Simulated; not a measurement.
HfGeO3:
```xyz
5
Lattice="3.9959 0.0000 0.0000 0.0000 3.9959 0.0000 0.0000 0.0000 4.2480" Properties=species:S:1:pos:R:3 pbc="T T T"
Hf     1.9979     1.9979     2.4183
Ge     0.0000     0.0000     0.8071
O      0.0000     1.9979     1.9337
O      1.9979     0.0000     1.9337
O      1.9979     1.9979     0.0871
```

This is the PBEsol-relaxed structure.

Q: All from DFT-PBEsol with PAW potentials, unless another level is named. Estimate the electronic dielectric constant ε∞ (DFPT).

A: 6.29 (xx = yy), 5.39 (zz).

Q: Give the Born charges (a third of the trace).

A: Hf +5.12, Ge +3.55, O -2.94 to -2.79 e.

Space group P4mm. The start of the workflow was typed in or built on a structure type; neither database checked (COD, Materials Project) lists it. Its standing as an ambient phase is unchecked. Symmetry was held in the PBEsol relaxation; its stability against distortions is not shown here. No spin polarisation was allowed. Scalar-relativistic: spin–orbit coupling is off unless named, which matters more the heavier the elements.

Potentials: the earlier of the program's two PAW sets. The files were generated under PBE; for other functionals the program regenerates the frozen cores, and for LDA and PBEsol the local potential too.
